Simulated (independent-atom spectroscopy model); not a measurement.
Line intensities are computed for a thin foil, without absorption or detector efficiency. Only a fixed set of main lines is modelled (Kα, Kβ; from Sc Lℓ, Lη, Lα, Lβ1-4,6,15, Lγ1-3; from Gd Mα and Mβ, which are rough), and Siegbahn partners within 80 eV are merged at their weighted mean. Lines under 0.5 % are left out. Conditions: 80 keV beam, spectrum up to 20 keV.

Question: Every element of the compound shows at least one peak. Which elements are present, and in what ratio?

```
energy (keV)  relative intensity
       1.291                26.4
       1.328                10.0
       3.188                 1.5
       3.335                 3.8
       3.604                38.8
       3.606                 1.3
       3.768               100.0
       3.844                16.9
       3.915                 6.4
       4.029                44.8
       4.101                 4.9
       4.101                18.3
       4.173                0.79
       4.302                13.3
       4.349                 2.2
       4.572                 6.1
       4.600                 1.3
       4.829                 3.8
       5.743                 1.4
       6.491                32.2
       7.204                 2.7
       7.248                14.0
       7.370                 3.7
       7.636                 5.4
       8.426                 2.4
       8.737                 1.5
```

In this model the signal per atom, relative to the largest, is 0.831 for the peak at 6.491, 1.00 for the peak at 3.604, 0.859 for the peak at 3.768.

Answer: DySbTe₃. Assignments: 1.291 Dy Mα1,2, 1.328 Dy Mβ, 3.188 Sb Lℓ, 3.335 Te Lℓ, 3.604 Sb Lα1,2, 3.606 Te Lη, 3.768 Te Lα1,2, 3.844 Sb Lβ1, 3.915 Sb Lβ3,4, 4.029 Te Lβ1, 4.101 Sb Lβ2,15, 4.101 Te Lβ3,4, 4.173 Te Lβ6, 4.302 Te Lβ2,15, 4.349 Sb Lγ1, 4.572 Te Lγ1, 4.600 Sb Lγ2,3, 4.829 Te Lγ2,3, 5.743 Dy Lℓ, 6.491 Dy Lα1,2, 7.204 Dy Lβ4, 7.248 Dy Lβ1, 7.370 Dy Lβ3, 7.636 Dy Lβ2,15, 8.426 Dy Lγ1, 8.737 Dy Lγ2,3. Intensity over signal per atom gives Dy 32.2/0.831 ≈ 39, Sb 38.8/1.00 ≈ 39, Te 100.0/0.859 ≈ 120, in the ratio 1 : 1 : 3.
